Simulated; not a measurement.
hypothetical Sb (diamond)

```
CELL_PARAMETERS angstrom
      0.00000     3.49316     3.49316
      3.49316     0.00000     3.49316
      3.49316     3.49316     0.00000
ATOMIC_POSITIONS crystal
  Sb 0.75000 0.75000 0.75000
  Sb 0.50000 0.50000 0.50000
```

The slice is a {100} plane (indices of the conventional cell) through the point (0.500, 0.500, 0.500) (fractional), spanned by u = [100] and v = [0 1 -1] in vectors of this cell: u (4.94 Å) and v (4.94 Å, at 90° to u). It covers one period; positions are fractions (u, v).

Level of theory: PBE (plane waves to 420 eV, PAW, scalar-relativistic). k mesh 12×12×12. Inside the PAW spheres the values are not all-electron values, and peaks at nuclei hang on which shells count as valence. Sb was placed on the diamond prototype; in this space group it isn't among the measured cells at hand, so it is a hypothetical phase, unless it forms under other conditions; the measured ambient cells at hand have space group No. 166. Sb was relaxed with its symmetry unable to fall. Spin-orbit coupling is left out, though Sb is heavy.

**Question.** Predict the map of the electrostatic potential energy of an electron, from the cell's mean on the slice.

**Answer.** 
```
|xxxxxxx0046778888888776400xxxxxx|
|xxxxxxx0146778888888776410xxxxxx|
|xxxxxx002567888888888765200xxxxx|
|xxxxxx003577888888888775300xxxxx|
|xxxxx00256788888888888765200xxxx|
|xxx000246788889999988887642000xx|
|00000246788899999999988876420000|
|00123567888999999999998887653210|
|34455678889999999999999888765544|
|56667788899999999999999988877666|
|77777888999999999999999998887777|
|77788889999999999999999999888877|
|78888889999999999999999999888888|
|88888899999999999999999999988888|
|88888899999999999999999999988888|
|88888899999999999999999999988888|
|88888899999999999999999999988888|
|88888899999999999999999999988888|
|78888889999999999999999999888888|
|77788889999999999999999999888877|
|77777888999999999999999998887777|
|56667788899999999999999988877666|
|34455678889999999999999888765544|
|00123567888999999999998887653210|
|00000246788899999999988876420000|
|xxx000246788889999988887642000xx|
|xxxxx00256788888888888765200xxxx|
|xxxxxx003577888888888775300xxxxx|
|xxxxxx002567888888888765200xxxxx|
|xxxxxxx0146778888888776410xxxxxx|
|xxxxxxx0046778888888776400xxxxxx|
|xxxxxxx0035777888887775300xxxxxx|
```
Scale: ten equal steps from -3.00 (start of '0') to 5.51 (end of '9'), in the order '0123456789'. Values: electrostatic potential energy of an electron, from the cell's mean, in eV. The map has 32 points along u (one character each, u = 0 at the left) and 32 along v (v = 0 in the bottom row). Points within 1 Å of a nucleus are blanked (x), as the pseudised field means little there. Values under -3 eV are set to -3. The zero, the cell's mean, hangs on the PAW cores.
